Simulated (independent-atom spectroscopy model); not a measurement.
# Data sheet for LaSb₂ from an independent-atom model

Density 6.795 g/cm³ (from a DFT-relaxed cell); formula mass 382 g/mol; mass fractions La 36.3 %, Sb 63.7 %.

**Neutron scattering length density.** Computed from tabulated neutron scattering lengths and cross sections; absorption goes as the wavelength, and magnetic scattering is left out.

Wavelength 0.5 Å.

```
Scattering length density                                : 2.07 × 10⁻⁶ Å⁻²
Critical q                                               : 0.0102 Å⁻¹
Absorption coefficient                                   : 0.0559 cm⁻¹
Incoherent coefficient                                   : 0.0121 cm⁻¹
N × coherent cross section (no crystal structure)        : 0.175 cm⁻¹
1/e length, absorption and incoherent                    : 147 mm
X-ray scattering length density at Cu Kα (rₑNΣf₁, Henke) : 47.5 × 10⁻⁶ Å⁻²
```

**Ion backscattering.** Calculated for a thin film: kinematic factor at the mean atomic weight, Rutherford cross section in the laboratory frame with L'Ecuyer screening, area = atoms × cross section. Energy loss, isotope splitting and nuclear resonances are left out, resolution is ideal, and atoms about as light as the ion give no peak.

Conditions: 2 MeV ⁷Li ions, scattering angle 165°.

| energy (keV) | assignment | relative intensity | kinematic factor | cross section (b/sr) |
| --- | --- | --- | --- | --- |
| 1594 | Sb | 100.0 | 0.7971 | 7.68 |
| 1639 | La | 62.4 | 0.8197 | 9.59 |
